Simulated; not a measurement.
H in its lowest state found on the top face of a (001) slab of NbRh (P4/mmm (No. 123)), 4 planes, outer planes Nb (top) and Rh (bottom); 1 a cell of 7.99 Å², its atoms last:

```yaml
crystal:
  lattice:
    - [2.82744, 0.00000, 0.00000]
    - [0.00000, 2.82744, 0.00000]
    - [0.00000, 0.00000, 24.75122]
  atoms:
    - { symbol: Rh, position: [0.50000, 0.50000, 0.34342] }
    - { symbol: Nb, position: [0.00000, 0.00000, 0.42087] }
    - { symbol: Rh, position: [0.50000, 0.50000, 0.49858] }
    - { symbol: Nb, position: [0.00000, 0.00000, 0.57444] }
    - { symbol: H, position: [0.50000, 0.50000, 0.60813] }
```

Method: DFT PBEsol, scalar-relativistic, plane waves, PAW. Settings: cutoff 420 eV, Γ-centred mesh 10×10×1 on the computed 5-atom cell, Gaussian smearing of 0.10 eV; no spin polarisation. The cell repeats along c with a dipole correction in the vacuum.

The clean top face has a work function of 4.95 eV. Adsorption changes the slab's dipole along +c by Δp = +0.0380 e·Å a cell (+0.18 D an adsorbate).

Task: What change of work function does the Helmholtz equation give?

Result: A sheet of dipoles makes a step in an electron's potential energy of −e·Δp/(ε0·A), and e/ε0 = 180.95 eV·Å for Δp in e·Å: −180.95 × (0.0380)/7.99 = -0.86 eV. This is the change of φ(top) − φ(bottom). If the bottom face is unmoved, φ(top) becomes 4.09 eV.

Task: How does that compare with the calculation?

Result: φ(top) changes by -0.85 eV and φ(bottom) by +0.01 eV, so their difference changes by -0.86 eV. The bottom face hardly moves.

Task: What does the sign say about the electrons?

Result: The change of dipole points out of the surface, so the work function falls. Electrons move towards the slab, or their spill-out is pushed back. Δp also holds the adsorbate's own dipole and the moves of the surface atoms, so it isn't a charge transfer alone.

Wall-clock times, where recorded: PBEsol single point, 27 s on one thread (processor not recorded); PBEsol cell relaxation (2 atoms), 46 s on one thread of Arm Neoverse V1; PBEsol relaxation (4 runs, 4 to 5 atoms), 39 to 80 s each on one thread (processor not recorded). Launch command of the longest: `dft run input.yaml --threads 1 --pin off --max-ram 3072MiB --backend cpu --events-out ev --progress --plain --runs-dir out`. This isn't a like-for-like benchmark. Some hosts were shared, so the times are rough. The program was a development build.
